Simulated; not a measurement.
Consider the following.

CsLuS$_{2}$ (space group P6_3/mmc)

```yaml
crystal:
  lattice:
    - [3.96982, 0.00000, 0.00000]
    - [-1.98491, 3.43796, 0.00000]
    - [0.00000, 0.00000, 15.96321]
  atoms:
    - { symbol: Cs, position: [0.33333, 0.66667, 0.25000] }
    - { symbol: Cs, position: [0.66667, 0.33333, 0.75000] }
    - { symbol: Lu, position: [0.00000, 0.00000, 0.50000] }
    - { symbol: Lu, position: [0.00000, 0.00000, 0.00000] }
    - { symbol: S, position: [0.33333, 0.66667, 0.90981] }
    - { symbol: S, position: [0.66667, 0.33333, 0.09019] }
    - { symbol: S, position: [0.66667, 0.33333, 0.40981] }
    - { symbol: S, position: [0.33333, 0.66667, 0.59019] }
```

This relaxed cell (volume V₀) is scaled evenly in all directions, its shape held. The atoms relax within the cell's symmetry.

Level of theory: r2SCAN+rVV10 (plane waves to 500 eV, PAW, scalar-relativistic). k mesh 10×10×2 (Γ-centred), Fermi-Dirac smearing 0.05 eV. The energy includes the smearing's −TS. Stress and pressure are positive under compression. With the shape held, the modulus is that of even scaling; a crystal free to change shape is softer. CsLuS2 is run without spin polarisation. CsLuS2 was relaxed with its symmetry unable to fall. This structure of CsLuS2 comes from the Materials Project and wasn't matched to a measured cell, so whether it has been observed is unchecked. The zero of ΔE is the relaxed starting cell.

The scan covers V/V₀ from 0.840 to 1.160 in 9 points.

Question: What is the fitted pressure derivative B₀′?

Answer: 4.4.

Question: What bulk modulus at fixed cell shape B₀ follows from a third-order Birch-Murnaghan fit?

Answer: 49.9 GPa.

(Under strain, the slope of the energy per volume gives the stress and its curvature an elastic modulus.)
